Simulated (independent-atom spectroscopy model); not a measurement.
**Ion backscattering of K₂CuSbCl₆**

Material: K₂CuSbCl₆, density 2.85 g/cm³ (from a DFT-relaxed cell). Calculated for a thin film: kinematic factor at the mean atomic weight, Rutherford cross section in the laboratory frame with L'Ecuyer screening, area = atoms × cross section. Energy loss, isotope splitting and nuclear resonances are left out, resolution is ideal, and atoms about as light as the ion give no peak.

Conditions: 1 MeV ⁴He ions, scattering angle 150°.

```
energy (keV)  assignment  relative intensity  kinematic factor  cross section (b/sr)
         655          Cl                66.3            0.6549                  1.67
         681           K                27.7            0.6815                  2.10
         790          Cu                32.5            0.7903                  4.93
         885          Sb               100.0            0.8845                  15.2
```

Question: How do the shares of the listed intensity compare with the atomic fractions?

Answer: Sb: 44.2 % of the intensity, 10.0 % of the atoms; Cl: 29.3 % of the intensity, 60.0 % of the atoms; Cu: 14.3 % of the intensity, 10.0 % of the atoms; K: 12.2 % of the intensity, 20.0 % of the atoms. The Rutherford cross section grows roughly as Z².
